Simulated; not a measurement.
MnF2:
```xyz
6
Lattice="3.4320 -3.4320 0.0000 3.4320 3.4320 0.0000 0.0000 0.0000 3.2731" Properties=species:S:1:pos:R:3 pbc="T T T"
Mn     0.0000     0.0000     0.0000
Mn     3.4320     0.0000     1.6365
F      4.7836     0.0000     0.0000
F      3.4320    -2.0804     1.6365
F      2.0804     0.0000     0.0000
F      3.4320     2.0804     1.6365
```
The run is spin-polarised; directions of the spins, atom by atom: ↑ ↓ 0 0 0 0.

Cartesian axes are those of the cell as given.

Q: Give the high-frequency dielectric tensor and the Born effective charge tensors of the independent atoms from DFPT, the unnamed program at the PBEsol level (PAW).

A: 
ε∞:
```
3.06  0.00  0.00
0.00  3.06  0.00
0.00  0.00  3.00
```
Z* of atom 1 (Mn), rows: field, columns: displacement, in e:
```
2.58  0.00  0.00
0.00  2.14  0.00
0.00  0.00  2.67
```
Z* of atom 3 (F), rows: field, columns: displacement, in e:
```
-1.69   0.00   0.00
 0.00  -0.67   0.00
 0.00   0.00  -1.33
```

Space group P4_2/mnm (rutile). The PBEsol relaxation kept the symmetry of its start, as lowered by the spin order. Spin order of the final state: antiferromagnetic, chosen from 5 collinear starts compared on coarse meshes (ties went to the first, and starts can fall back to one state), not a proven ground state. No Hubbard U is applied.

Potentials: the later of the program's two PAW sets.
